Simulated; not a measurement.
Zn2SeS:
```xyz
4
Lattice="3.9088 0.0000 0.0000 0.0000 3.9088 0.0000 0.0000 0.0000 5.5249" Properties=species:S:1:pos:R:3 pbc="T T T"
Zn     1.9544     0.0000     4.2151
Zn     0.0000     1.9544     1.3098
Se     0.0000     0.0000     2.7624
S      1.9544     1.9544     0.0000
```

Relaxed with r²SCAN.

Give charges and volumes of the independent atoms from Bader basins, DFT-r²SCAN with PAW potentials.



```
atom  Bader charge (e)  Bader volume (Å³)
----  ----------------  -----------------
Zn1              +0.90               13.9
Se3              -0.84               29.9
S4               -0.96               26.8
```

Space group P-4m2. The workflow started from a Materials Project entry (that database holds measured and hypothetical structures alike); the Crystallography Open Database copy checked does not list it. Whether it is the stable phase at ambient conditions was not checked. The cell was relaxed with r²SCAN under the symmetry of its start; its stability against distortions is not shown here.

Potentials: the later of the program's two PAW sets.
